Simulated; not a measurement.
Al3Ni2:
```
CELL_PARAMETERS angstrom
      4.00845     0.00000     0.00000
     -2.00422     3.47142     0.00000
      0.00000     0.00000     4.85775
ATOMIC_POSITIONS crystal
  Al 0.00000 0.00000 0.00000
  Al 0.33333 0.66667 0.64829
  Al 0.66667 0.33333 0.35171
  Ni 0.33333 0.66667 0.14621
  Ni 0.66667 0.33333 0.85379
```

Relaxed with r²SCAN.

**Question.** Decompose the optical modes at the zone centre into irreducible representations, and say which are infrared and Raman allowed.

**Answer.** Point group -3m: Γ_opt = 2A1g + 2A2u + 2Eg + 2Eu. Infrared: A2u, Eu. Raman: A1g, Eg.

**Question.** Assign frequencies (DFPT, DFT-r²SCAN with PAW potentials).

**Answer.** Eg 207, A2u 222, A1g 238, Eu 240, Eg 303, A2u 358, Eu 370, A1g 389 cm⁻¹.

Space group P-3m1 (La2O3 or Ni2Al3 type). The workflow started from a Materials Project entry (that database holds measured and hypothetical structures alike); the Crystallography Open Database copy checked does not list it. Whether it is the stable phase at ambient conditions was not checked. The r²SCAN relaxation kept the symmetry of its start; of distortions, only those at the zone centre were tested. No spin polarisation was allowed. As this level gives no gap, phonon frequencies hold no LO–TO term and depend on the k-mesh and smearing (Fermi–Dirac, 0.1 eV here).

Potentials: the later of the program's two PAW sets.
